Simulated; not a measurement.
ScPt3:
```yaml
crystal:
  lattice:
    - [4.00477, 0.00000, 0.00000]
    - [0.00000, 4.00477, 0.00000]
    - [0.00000, 0.00000, 4.00477]
  atoms:
    - { symbol: Sc, position: [0.00000, 0.00000, 0.00000] }
    - { symbol: Pt, position: [0.00000, 0.50000, 0.50000] }
    - { symbol: Pt, position: [0.50000, 0.00000, 0.50000] }
    - { symbol: Pt, position: [0.50000, 0.50000, 0.00000] }
```

Relaxed with PBE. Special points in fractions of this cell's reciprocal vectors: Γ (0.000, 0.000, 0.000); X (0.000, 0.500, 0.000); M (0.500, 0.500, 0.000); R (0.500, 0.500, 0.500).

### Question
List the band energies nearest the Fermi level at these points for DFT-PBE with PAW potentials.

### Answer
In eV from the Fermi level; about four levels below and three above (degenerate sets whole), none deeper than 8.9 eV; points with the same levels are listed once.

```tsv
k	below	above
Γ	-2.60 -2.60 -2.60 -0.98 -0.98	0.01 0.48 0.48 0.48
X	-1.87 -1.87 -1.83 -0.76	0.48 1.75 1.75
M	-2.27 -2.27 -1.55 -1.53 -0.99	1.88 1.88 2.32 2.32
R	-2.63 -2.63 -2.63 -2.03 -2.03 -0.19	0.06 0.06 0.06
```

Space group Pm-3m (Cu3Au type). The workflow started from an entry of the Crystallography Open Database (COD). Its standing as an ambient phase is unchecked. The PBE relaxation kept the symmetry of its start; its stability against distortions is not shown here. No spin polarisation was allowed. Scalar-relativistic: spin–orbit coupling is off unless named, which matters more the heavier the elements.

Potentials: the later of the program's two PAW sets.
